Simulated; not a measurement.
An input:

Input:
```yaml
crystal:
  lattice:
    - [-1.6428060555, 1.6428060555, 1.6428060555]
    - [1.6428060555, -1.6428060555, 1.6428060555]
    - [1.6428060555, 1.6428060555, -1.6428060555]
  atoms:
    - { symbol: Ta, position: [0.0, 0.0, 0.0] }
kpoints:
  mp_grid: { grid: [17, 17, 17] }
  band_path:
    path:
      - [[0.0, 0.0, 0.0], [0.5, -0.5, 0.5], [0.0, 0.0, 0.5], [0.0, 0.0, 0.0], [0.25, 0.25, 0.25], [0.5, -0.5, 0.5]]  # Γ-H-N-Γ-P-H
      - [[0.25, 0.25, 0.25], [0.0, 0.0, 0.5]]  # P-N
    npoints: 18
basis: { xc_grid: 2 }
hamiltonian:
  xc: pbe
  dispersion: d3bj
  pseudopotentials: { kind: paw }
scf:
  n_extra_bands: 8
  convergence: { dr2_threshold: 0.0000000001 }
  occupations: { method: gaussian, width: 0.1 }
checkpoint: { write: metal.run }
output:
  forces: true
  stress: true
  eigenvalues: true
  cutoff_correction: 700 eV
  dos:
    e_range: [-15.0, 12.0]
    de: 0.05
    nscf_kmesh: { grid: [27, 27, 27] }
    projected: { site_lists: { cell: [Ta] } }
```

Q: How many symmetry operations and irreducible k-points will the run report?

A: 48 operations, 165 of 4913 k-points.

Q: With a cutoff of 420 eV, how many plane waves at Γ?

A: 369.

It took about 10 core-seconds (a rough figure) on shared server cores.

Space group Im-3m (bcc (W type)). The PBE+D3(BJ) relaxation kept the symmetry of its start. The run is not spin-polarised. The pairwise dispersion correction was not fitted to metals. Scalar-relativistic: spin–orbit coupling is off unless named, which matters more the heavier the elements.

Potentials: the later of the program's two PAW sets.

The program is a plane-wave DFT code.
